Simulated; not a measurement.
BeSe, first-principles data

BeSe:
```
CELL_PARAMETERS angstrom
      3.61512     0.00000     0.00000
     -1.80756     3.13079     0.00000
      0.00000     0.00000     5.96395
ATOMIC_POSITIONS crystal
  Be 0.33333 0.66667 0.99936
  Se 0.66667 0.33333 0.12564
  Be 0.66667 0.33333 0.49936
  Se 0.33333 0.66667 0.62564
```

Space group P6_3mc (No. 186), wurtzite; conventional cell a = b = 3.615 Å, c = 5.964 Å, α = β = 90.00°, γ = 120.00°.

Method: the unnamed program at the PBEsol level (PAW). The cell and atoms are relaxed at this level. Other levels are named where they apply.

Cell and energy:

```
Property                                                      Result
-----------------------------------------------------  -------------
Volume per atom                                             16.88 Å³
Density                                                   4.33 g/cm³
Formation energy from the elements (no fitted shifts)  -0.80 eV/atom
```

Electronic structure:

```
Quantity                                                                           Value
------------------------------------------------  --------------------------------------
Band gap                                                              3.09 eV (indirect)
Valence-band maximum                                                                at Γ
Conduction-band minimum                                      at K (2 equivalent valleys)
Smallest direct gap on the standard path                                         3.97 eV
Electron effective mass                           0.28, 0.48, 0.48 mₑ (principal values)
Electron effective mass with spin–orbit coupling  0.28, 0.48, 0.48 mₑ (principal values)
Hole effective mass, band 1 of 2 at the edge               1.2 along x, 1.1 along z (mₑ)
Hole effective mass, band 2 of 2 at the edge              0.19 along x, 1.1 along z (mₑ)
Hole effective mass with spin–orbit coupling       0.31, 0.31, 1.1 mₑ (principal values)
Gap with spin–orbit coupling                                                     2.94 eV
```

Mechanics:

```
Quantity                                                                                                       Result
-----------------------------------------------------------  --------------------------------------------------------
Bulk modulus (Birch–Murnaghan fit)                                                                           79.2 GPa
Pressure derivative B′                                                                                            3.9
Elastic constants (relaxed ions, GPa)                        C11 = 156, C12 = 47.3, C13 = 31.6, C33 = 181, C44 = 44.2
Mechanical stability                                                           stable (all eigenvalues of C positive)
Hill bulk and shear moduli                                                                          79.3 and 53.1 GPa
Young's modulus                                                                                               130 GPa
Poisson's ratio                                                                                                  0.23
Debye temperature from the elastic constants                                                                    450 K
Piezoelectric stress constants (proper, relaxed ions, C/m²)          e15 = e24 = -0.08, e31 = e32 = -0.07, e33 = 0.27
```

Dielectric response:

```
Quantity                                                                      Value
--------------------------------------------------------  -------------------------
Electronic dielectric constant ε∞ (DFPT)                  6.06 (xx = yy), 6.22 (zz)
Static dielectric constant ε0 (ions relaxed, cell fixed)  7.52 (xx = yy), 7.95 (zz)
Born charges (a third of the trace)                            Be +1.49, Se -1.49 e
Largest static χ(2) component                                              9.6 pm/V
```

Phonons:

```
Item                                                                Result
--------------------------------------------------  ----------------------
Highest zone-centre frequency (without LO–TO term)                563 cm⁻¹
Zone-centre stability                               no imaginary mode at Γ
```

The start of the workflow was typed in or built on a structure type; neither database checked (COD, Materials Project) lists it. COD files the formula under space group No. 216. Its standing as an ambient phase is unchecked. Symmetry was held in the PBEsol relaxation. Signs of piezoelectric constants follow the polarity of the cell as given. The references are the lowest solids computed at this level, not always the standard phases. Scalar-relativistic: spin–orbit coupling is off unless named, which matters more the heavier the elements.

Potentials: the earlier of the program's two PAW sets. The files were generated under PBE; for other functionals the program regenerates the frozen cores, and for LDA and PBEsol the local potential too.
